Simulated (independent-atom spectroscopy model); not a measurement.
Simulated ion backscattering from a thin film (Rutherford cross sections with L'Ecuyer screening, mean atomic weights, no energy loss or resonances); ideal resolution, and atoms about as light as the ion give no peak. Conditions: 0.2 MeV ¹H ions, scattering angle 160°.

Task: Which composition gives this spectrum?

| energy (keV) | relative intensity |
| --- | --- |
| 174.0 | 2.7 |
| 196.7 | 100.0 |

In this model the signal per atom, relative to the largest, is 0.0266 for the peak at 174.0, 1.00 for the peak at 196.7.

A. ThSi₂
B. Th₃Si₂
C. ThSi
D. Th₂Si

Result: C. Assignments: 174.0 Si, 196.7 Th. Intensity over signal per atom gives Si 2.7/0.0266 ≈ 100, Th 100.0/1.00 ≈ 100, in the ratio 1 : 1.
